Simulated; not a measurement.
Data:

GaAs:
```cif
data_AsGa
_chemical_formula_sum 'As1 Ga1'
_space_group_name_H-M_alt 'P 1'
_space_group_IT_number 1
_cell_length_a 4.01813
_cell_length_b 4.01813
_cell_length_c 4.01813
_cell_angle_alpha 60.000
_cell_angle_beta 60.000
_cell_angle_gamma 60.000
loop_
_space_group_symop_operation_xyz
  'x, y, z'
loop_
_atom_site_label
_atom_site_type_symbol
_atom_site_fract_x
_atom_site_fract_y
_atom_site_fract_z
_atom_site_occupancy
As1 As 0.75000 0.75000 0.75000 1
Ga1 Ga 0.00000 0.00000 0.00000 1
```

This is the HSE06-relaxed structure.

### Question
All from DFT-HSE06 with PAW potentials, unless another level is named. Predict the band gap.

### Answer
1.29 eV (direct).

### Question
Predict the valence-band maximum.

### Answer
at Γ.

Space group F-43m (zinc blende). The HSE06 relaxation kept the symmetry of its start. The hybrid was solved on a coarse mesh, the path and, where they were found, the r²SCAN edge points; its band edges are the extreme levels among these. Spin–orbit coupling is left out wherever it is not named.

Potentials: the later of the program's two PAW sets.
